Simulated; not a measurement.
S (P2/c), relaxed and computed with several functionals (plane waves, PAW).

```
functional       a (Å)       c (Å)  V (Å³/atom)    gap (eV)
----------  ----------  ----------  -----------  ----------
r²SCAN+D4        8.192       9.155        26.03        2.40
PBEsol           8.301       9.469        27.37        2.18
LDA              7.867       8.626        23.05        1.71
r²SCAN      (withheld)  (withheld)   (withheld)  (withheld)
```

Problem. Some entries are withheld; supply them.

Solution. 
- r²SCAN, a (Å): 8.390
- r²SCAN, c (Å): 9.540
- r²SCAN, V (Å³/atom): 28.38
- r²SCAN, gap (eV): 2.60

Not the usual ambient phase: S, P2/c (Pearson symbol mP32). Weakly bound layers, chains or molecules computed without a dispersion correction, so cells and soft constants are ill determined: S, P2/c (Pearson symbol mP32) with PBEsol; S, P2/c (Pearson symbol mP32) with LDA; S, P2/c (Pearson symbol mP32) with r²SCAN. All cells were relaxed under the symmetry of their starts (and spin orders); stability against distortions was not tested throughout.

Potentials: the later of the program's two PAW sets.

The program is a plane-wave DFT code.
